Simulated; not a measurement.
ZnS in space group R3m (No. 160; Pearson symbol hR6), PBEsol (plane waves, PAW), all energies at zero smearing, with the estimated change up to a 700 eV cutoff added, with one set of potentials and settings (totals compare only within such a set). Cell of 6 atoms (3 Zn, 3 S): -12502.320 eV.

```json
[
 {"element": "Zn", "reference phase": "P6_3/mmc, 2 atoms in the cell", "E (eV/atom)": "-3280.9077"},
 {"element": "S", "reference phase": "Fddd, 32 atoms in the cell", "E (eV/atom)": "-884.8920"}
]
```

Formation energy per atom, worked out: (-12502.320 − 3×(-3280.9077) − 3×(-884.8920))/6 = -0.820 eV/atom (-79 kJ per mol of atoms), at 0 K, without zero-point energy or fitted corrections.

The first step of the workflow began from a Materials Project structure, measured or hypothetical; the Crystallography Open Database files this formula in space group No. 160, but the cells were not matched. It is not the phase usual at ambient conditions (space group No. 186, 216). The cell was relaxed with PBEsol under the symmetry of its start; its stability against distortions is not shown here. The references are the lowest solids computed at this level, not always the standard phases.

Potentials: the later of the program's two PAW sets.
